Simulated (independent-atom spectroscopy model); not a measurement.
**X-ray fluorescence of Li₁₆Nb₂N₈O**

Material: Li₁₆Nb₂N₈O, density 2.651 g/cm³ (from a DFT-relaxed cell). Simulated primary fluorescence of a thick homogeneous sample (Sherman equation, xraylib cascade cross sections); no secondary enhancement or detector response. Only a fixed set of main lines is modelled (Kα, Kβ; from Sc Lℓ, Lη, Lα, Lβ1-4,6,15, Lγ1-3; from Gd Mα and Mβ, which are rough), and Siegbahn partners within 80 eV are merged at their weighted mean. Lines under 1 keV or 0.3 % are left out.

Conditions: 59.54 keV photons, incidence 60°, take-off 40° from the surface.

```
energy (keV)  assignment  relative intensity  depth (μm)
      16.521      Nb Kα2                51.7         230
      16.615      Nb Kα1               100.0         230
      18.617    Nb Kβ1,3                32.8         300
      18.952      Nb Kβ2                 5.0         310
```

The depth is the 1/e sampling depth of each line in this geometry.

No peak is listed for Li, N, O: its lines are not excited, lie outside the range or fall under the cut.
